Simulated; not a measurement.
SiO2 (space group R32)

```
CELL_PARAMETERS angstrom
      3.96209     2.28752     2.60648
     -3.96209     2.28752     2.60648
      0.00000    -4.57503     2.60648
ATOMIC_POSITIONS crystal
  Si 0.71536 0.28464 0.50000
  Si 0.50000 0.71536 0.28464
  Si 0.28464 0.50000 0.71536
  O  0.30903 0.69097 0.50000
  O  0.50000 0.30903 0.69097
  O  0.69097 0.50000 0.30903
  O  0.00000 0.33348 0.66652
  O  0.66652 0.00000 0.33348
  O  0.33348 0.66652 0.00000
```

The atoms are displaced by Q × the pattern below (from a DFPT mode at Γ, largest move 1; Q in Å), at fixed cell.

| atom | x | y | z |
|---|---|---|---|
| Si1 | 0.000 | 0.029 | -0.438 |
| Si2 | -0.025 | -0.014 | -0.438 |
| Si3 | 0.025 | -0.014 | -0.438 |
| O4 | 0.000 | 0.096 | -0.057 |
| O5 | -0.083 | -0.048 | -0.057 |
| O6 | 0.083 | -0.048 | -0.057 |
| O7 | 0.490 | 0.283 | 0.825 |
| O8 | -0.490 | 0.283 | 0.825 |
| O9 | 0.000 | -0.566 | 0.825 |

All values below come from LDA (plane waves to 420 eV, PAW, scalar-relativistic). k mesh 7×7×7 (Γ-centred), Fermi-Dirac smearing 0.05 eV. Energies are smeared free energies. SiO2 was relaxed with its symmetry unable to fall. This structure of SiO2 comes from the Materials Project and wasn't matched to a measured cell, so whether it has been observed is unchecked; the measured cells at hand have space group No. 92 or 136 or 152 or 180. The zero of ΔE is the undisplaced structure.

```tsv
Q (Å)	ΔE (meV/cell)
-0.180	5386
-0.120	2201
-0.060	522
0.000	0
0.060	522
0.120	2201
0.180	5386
```

Which DFPT wavenumber at Γ belongs to this mode?
A) 1093 cm⁻¹
B) 42 cm⁻¹
C) 809 cm⁻¹
D) 570 cm⁻¹

A, 1093 cm⁻¹. The curvature of the scan gives 1093 cm⁻¹

(For displaced atoms, the force is minus the slope of the energy, and its curvature is a force constant, which sets phonon frequencies.)
